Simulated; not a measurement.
Input:

Input:
```yaml
crystal:
  lattice:
    - [3.39411, 0.0, 0.0]
    - [0.0, 3.39411, 0.0]
    - [0.0, 0.0, 3.39411]
  atoms:
    - { symbol: Pt, position: [0.0, 0.0, 0.0] }
    - { symbol: Te, position: [0.5, 0.5, 0.5] }
kpoints:
  mp_grid: { grid: [12, 12, 12] }
basis: { xc_grid: 2 }
hamiltonian:
  xc: pbesol
  pseudopotentials: { paw: { folder: ./paw }, kind: paw }
scf:
  occupations: { method: gaussian, width: 0.05 }
relax:
  f_tol: 0.002
  max_steps: 60
  cell: { stress_tol: 0.015 }
output: { eigenvalues: true }
```

Output (shortened):

```
Pseudopotential: Pt, paw, valence charge 18
Pseudopotential: Te, paw, valence charge 16
Functional definition: PBEsol
Crystal: 2 atoms, lattice volume = 39.100 Å³
Basis set: ecut = 420 eV, 751 PW (Γ), exchange–correlation on 48×48×48 points (8 copies of the dense FFT grid, shifted against one another)
Bands: 21, of which v1, the nominal top of the filled ones, is band 17 counted from 1 (16 counted from 0)
Symmetry: 48 space group operations
Space group: Pm-3m (ITA 221), of the structure as read, at distance tolerance 3.4e-5 Å
k-points: 84 of 1728
SCF iter   1: F=—  HF=-19287.055107 eV  |F-HF|=—  |Δ(HF+E_count)|=         —  Δρ=5.74e-2  dr2=1.59e0  ethr=3.10e-3  ⟨swp⟩=7.0  Hψ=9041  notcnv=0
preconditioner: auto → Kerker (q_TF=auto, 2.665 Å⁻¹)
SCF iter   2: F=—  HF=-19286.708640 eV  |F-HF|=—  |Δ(HF+E_count)|=   3.46e-1  Δρ=1.69e-2  dr2=8.56e-2  ethr=3.10e-3  ⟨swp⟩=2.0  Hψ=3035  notcnv=0  defer=13
SCF iter   3: F=—  HF=-19286.700103 eV  |F-HF|=—  |Δ(HF+E_count)|=   8.54e-3  Δρ=8.04e-3  dr2=2.27e-2  ethr=2.52e-4  ⟨swp⟩=2.1  Hψ=2487  notcnv=0  defer=14
SCF iter   4: F=—  HF=-19286.696299 eV  |F-HF|=—  |Δ(HF+E_count)|=   3.80e-3  Δρ=1.39e-3  dr2=8.65e-4  ethr=6.68e-5  ⟨swp⟩=2.1  Hψ=2632  notcnv=0  defer=14
SCF iter   5: F=—  HF=-19286.696156 eV  |F-HF|=—  |Δ(HF+E_count)|=   1.43e-4  Δρ=2.18e-4  dr2=1.10e-5  ethr=2.54e-6  ⟨swp⟩=2.1  Hψ=2483  notcnv=0  defer=14
SCF iter   6: F=—  HF=-19286.696155 eV  |F-HF|=—  |Δ(HF+E_count)|=   7.58e-7  Δρ=6.74e-5  dr2=9.71e-7  ethr=3.24e-8  ⟨swp⟩=2.0  Hψ=2700  notcnv=0  defer=13
SCF iter   7: F=-19286.696155 eV  HF=-19286.696155 eV  |F-HF|=6.10e-9  |Δ(HF+E_count)|=   2.56e-7  Δρ=1.41e-5  dr2=5.50e-8  ethr=2.94e-10  ⟨swp⟩=7.3  Hψ=7718  notcnv=0
SCF 1 converged in 7 iterations: F = -19286.696155 eV  dr2 = 5.50e-8
relax step   1: F+E_penalty+E_count = -19286.69615527 eV  Δ(F+E_penalty+E_count) = +0.000e0 eV  max|allowed force component| = 0.0 eV/Å  Δτ_max = 0.0000 Å  P = -0.295 GPa  Ω = 39.100 Å³  (7 SCF iters, dr2 threshold 1.00e-7 eV, accepted)
Crystal: 2 atoms, lattice volume = 38.850 Å³
iter 1 solved again at ethr=3.70e-7 eV; its pass at ethr=3.10e-3 eV (dr2=1.26e-4 eV) is discarded
SCF iter   1: F=—  HF=-19286.695975 eV  |F-HF|=—  |Δ(HF+E_count)|=         —  Δρ=4.42e-4  dr2=1.20e-4  ethr=3.70e-7  ⟨swp⟩=2.0  Hψ=10268  notcnv=0
preconditioner: auto → Kerker (q_TF=auto, 2.668 Å⁻¹)
SCF iter   2: F=—  HF=-19286.695956 eV  |F-HF|=—  |Δ(HF+E_count)|=   1.91e-5  Δρ=1.67e-4  dr2=8.57e-6  ethr=3.54e-7  ⟨swp⟩=2.0  Hψ=2033  notcnv=0
SCF iter   3: F=—  HF=-19286.695955 eV  |F-HF|=—  |Δ(HF+E_count)|=   4.38e-7  Δρ=7.32e-5  dr2=1.18e-6  ethr=2.52e-8  ⟨swp⟩=1.1  Hψ=1790  notcnv=0
SCF iter   4: F=-19286.695955 eV  HF=-19286.695955 eV  |F-HF|=1.59e-8  |Δ(HF+E_count)|=   4.68e-8  Δρ=1.08e-5  dr2=4.57e-8  ethr=5.88e-10  ⟨swp⟩=6.1  Hψ=7534  notcnv=0
SCF 2 converged in 4 iterations: F = -19286.695955 eV  dr2 = 4.57e-8
relax step   2: F+E_penalty+E_count = -19286.69595545 eV  Δ(F+E_penalty+E_count) = +1.998e-4 eV  max|allowed force component| = 0.0 eV/Å  Δτ_max = 0.0000 Å  P = +0.665 GPa  Ω = 38.850 Å³  energy of the carried Pulay correction = +8.340e-5 eV  (4 SCF iters, …
Crystal: 2 atoms, lattice volume = 39.023 Å³
iter 1 solved again at ethr=1.71e-7 eV; its pass at ethr=3.10e-3 eV (dr2=5.81e-5 eV) is discarded
SCF iter   1: F=—  HF=-19286.696257 eV  |F-HF|=—  |Δ(HF+E_count)|=         —  Δρ=3.07e-4  dr2=5.97e-5  ethr=1.71e-7  ⟨swp⟩=2.0  Hψ=10165  notcnv=0
preconditioner: auto → Kerker (q_TF=auto, 2.666 Å⁻¹)
SCF iter   2: F=—  HF=-19286.696248 eV  |F-HF|=—  |Δ(HF+E_count)|=   8.73e-6  Δρ=1.12e-4  dr2=3.94e-6  ethr=1.71e-7  ⟨swp⟩=2.0  Hψ=2044  notcnv=0
SCF iter   3: F=—  HF=-19286.696250 eV  |F-HF|=—  |Δ(HF+E_count)|=   1.61e-6  Δρ=4.87e-5  dr2=5.15e-7  ethr=1.16e-8  ⟨swp⟩=1.2  Hψ=1819  notcnv=0
SCF iter   4: F=—  HF=-19286.696253 eV  |F-HF|=—  |Δ(HF+E_count)|=   3.49e-6  Δρ=6.74e-6  dr2=1.66e-8  ethr=1.51e-9  ⟨swp⟩=2.5  Hψ=2927  notcnv=0
SCF iter   5: F=—  HF=-19286.696253 eV  |F-HF|=—  |Δ(HF+E_count)|=  1.38e-10  Δρ=2.75e-6  dr2=2.91e-9  ethr=4.88e-11  ⟨swp⟩=2.0  Hψ=2397  notcnv=0
SCF iter   6: F=—  HF=-19286.696253 eV  |F-HF|=—  |Δ(HF+E_count)|=  6.00e-10  Δρ=3.01e-7  dr2=3.21e-11  ethr=8.57e-12  ⟨swp⟩=2.0  Hψ=2911  notcnv=0
SCF iter   7: F=—  HF=-19286.696253 eV  |F-HF|=—  |Δ(HF+E_count)|=  1.09e-11  Δρ=1.10e-7  dr2=8.56e-12  ethr=1.00e-12  ⟨swp⟩=6.4  Hψ=8081  notcnv=0
SCF iter   8: F=-19286.696253 eV  HF=-19286.696253 eV  |F-HF|=3.64e-12  |Δ(HF+E_count)|=    0.00e0  Δρ=1.89e-8  dr2=1.25e-13  ethr=1.00e-12  ⟨swp⟩=4.0  Hψ=7351  notcnv=0
SCF 3 converged in 8 iterations: F = -19286.696253 eV  dr2 = 1.25e-13
relax step   3: F+E_penalty+E_count = -19286.69625314 eV  Δ(F+E_penalty+E_count) = -9.788e-5 eV  max|allowed force component| = 0.0 eV/Å  Δτ_max = 0.0000 Å  P = -0.003 GPa  Ω = 39.023 Å³  energy of the carried Pulay correction = +2.572e-5 eV  (8 SCF iters, accepted)
Crystal: 2 atoms, lattice volume = 39.023 Å³
iter 1 solved again at ethr=1.09e-7 eV; its pass at ethr=3.10e-3 eV (dr2=3.70e-5 eV) is discarded
SCF iter   1: F=—  HF=-19286.696229 eV  |F-HF|=—  |Δ(HF+E_count)|=         —  Δρ=2.72e-6  dr2=8.02e-10  ethr=1.09e-7  ⟨swp⟩=3.6  Hψ=13856  notcnv=0
preconditioner: auto → Kerker (q_TF=auto, 2.666 Å⁻¹)
SCF iter   2: F=—  HF=-19286.696236 eV  |F-HF|=—  |Δ(HF+E_count)|=   7.14e-6  Δρ=1.22e-6  dr2=2.65e-10  ethr=2.36e-12  ⟨swp⟩=3.8  Hψ=4397  notcnv=0
SCF iter   3: F=—  HF=-19286.696236 eV  |F-HF|=—  |Δ(HF+E_count)|=  3.64e-12  Δρ=6.01e-7  dr2=2.82e-11  ethr=1.00e-12  ⟨swp⟩=2.3  Hψ=2751  notcnv=0
SCF iter   4: F=—  HF=-19286.696236 eV  |F-HF|=—  |Δ(HF+E_count)|=  1.46e-11  Δρ=1.58e-7  dr2=3.19e-12  ethr=1.00e-12  ⟨swp⟩=1.0  Hψ=1764  notcnv=0
SCF iter   5: F=-19286.696236 eV  HF=-19286.696236 eV  |F-HF|=7.28e-12  |Δ(HF+E_count)|=    0.00e0  Δρ=2.25e-8  dr2=1.89e-13  ethr=1.00e-12  ⟨swp⟩=5.8  Hψ=6937  notcnv=0
SCF 4 converged in 5 iterations: F = -19286.696236 eV  dr2 = 1.89e-13
relax step   4: F+E_penalty+E_count = -19286.69623636 eV  Δ(F+E_penalty+E_count) = +1.679e-5 eV  max|allowed force component| = 0.0 eV/Å  Δτ_max = 0.0000 Å  P = -0.003 GPa  Ω = 39.023 Å³  stress off target by 2.81e-3 GPa  SCF on the basis re-selected at this …
basis re-selected at this cell: Δ(F+E_penalty+E_count) = +1.679e-5 eV, ΔP = +0.000 GPa vs the last step
the relaxation is at rest under the 48 symmetry operations that the run kept from its start: a minimum is not shown …
SCF converged after 5 iterations
Stability not checked: this state was not tested for a lower state beside it, because too few of the mixer's solves of this state at the end of the SCF gave a …
Free energy (F): -19286.696236 eV
Harris-Foulkes:  -19286.696236 eV  (|F-HF|=7.28e-12)
Internal energy: -19286.694995 eV  (E = F + TS)
E sigma→0 (E₀):  -19286.695616 eV
Entropy (-TS):   -0.001242 eV (-0.621 meV/atom)
Fermi energy:    18.149571 eV
--- Per-component energies (eV) ---
  E_band       = -353.597640
  E_kinetic    = 773.333534
  E_local      = -2824.971697  (includes V_loc(G=0)·N_el)
  E_nonlocal   = 273.834390
  E_hartree    = 1254.651751
  E_xc         = -354.571422
  E_vxc        = -375.278719  (∫ρ·V_xc dr)
  E_paw        = -13936.005146  (= ΣΔE_a)
  E_vpaw       = -709.819879  (= ΣTr[D̂ρ^β])
  E_aug_tail   = 0.001248  (compensation charges beyond the density's cutoff)
  E_ewald      = -4473.629497
  E_core_change = 0.661842  (= ΣΔE_core)
  E_smearing   = -0.001242  (= −TS)
  E_closure    = 0.000000  (closes the sum)
  Σ components = -19286.696236   (vs F -19286.696236, Δ=0.00e0)
  [band-id]    e_kinetic+e_local+e_nonlocal+2·e_hartree+e_vxc+e_vpaw+e_augmentation_tail = -353.597620   (vs E_band -353.597640, Δ=2.00e-5)
--- Forces (eV/Å), atoms counted from 1 ---
  atom   1  Pt     0.00000000     0.00000000     0.00000000
  atom   2  Te     0.00000000     0.00000000     0.00000000
  max |Σ_I F_I| component: 0.0 eV/Å
--- Stress (GPa, compression-positive) ---
       -0.002806       0.000000       0.000000
        0.000000      -0.002806       0.000000
        0.000000       0.000000      -0.002806
  P = ⅓ Tr σ = -0.0028 GPa (-0.028 kbar)
--- Band table (eV; the first three rows and the last of 84) ---
  k-point 0: bands = ["-80.3326", "-34.4730", "-34.4730", "-34.4730", "-19.9190", "-19.9190", "-19.8780", "-19.8780", "-19.8780", "3.2391", "13.6006", "13.6006", "15.5392", "15.5392", "15.5392", "16.7757", "16.7757", "16.7757", "18.8305", "25.1501", "25.1501"]…
  k-point 1: bands = ["-80.3326", "-34.4746", "-34.4729", "-34.4729", "-19.9190", "-19.9169", "-19.8785", "-19.8785", "-19.8779", "3.3238", "13.4917", "13.6234", "15.2522", "15.2522", "15.5432", "16.1039", "17.1524", "17.1524", "19.5544", "25.0109", "25.4845"]…
  k-point 2: bands = ["-80.3325", "-34.4790", "-34.4726", "-34.4726", "-19.9188", "-19.9112", "-19.8797", "-19.8797", "-19.8778", "3.5724", "12.9045", "13.6868", "14.7773", "14.7773", "15.4872", "15.5541", "17.8957", "17.8957", "20.5507", "24.6471", "26.4812"]…
  k-point 83: bands = ["-80.3313", "-34.4928", "-34.4928", "-34.4928", "-19.8926", "-19.8926", "-19.8926", "-19.8705", "-19.8705", "7.8722", "11.1441", "11.1441", "11.1441", "16.4926", "16.4926", "19.0808", "19.0808", "19.0808", "19.4406", "19.4406", "19.4406"]
--- Relaxed structure (3 steps of the walk, 2 accepted, 1 SCFs on fresh bases) ---
  F+E_penalty+E_count = -19286.69623636 eV   max|allowed force component| = 0.0 eV/Å   (the final SCF, on the basis selected at the relaxed cell)
  cell:  # Å, volume = 39.0227 Å³
    - [3.391869969399824, 0.0, 0.0]
    - [0.0, 3.391869969399824, 0.0]
    - [0.0, 0.0, 3.391869969399824]
  atoms:
    - { symbol: Pt, position: [1.0751610144768075e-48, -4.8382245651456346e-48, -4.30064405790723e-48] }
    - { symbol: Te, position: [0.5, 0.5, 0.5] }
```

Cost: about 26 core-seconds (a rough figure) on shared cores.

The start of the workflow was typed in or built on a structure type; neither database checked (COD, Materials Project) lists it. COD files the formula under space group No. 166, 194. Whether it is the stable phase at ambient conditions was not checked. The PBEsol relaxation kept the symmetry of its start; its stability against distortions is not shown here. No spin polarisation was allowed. Scalar-relativistic: spin–orbit coupling is off unless named, which matters more the heavier the elements.

Potentials: the earlier of the program's two PAW sets. The files were generated under PBE; for other functionals the program regenerates the frozen cores, and for LDA and PBEsol the local potential too.

The program is a plane-wave DFT code.
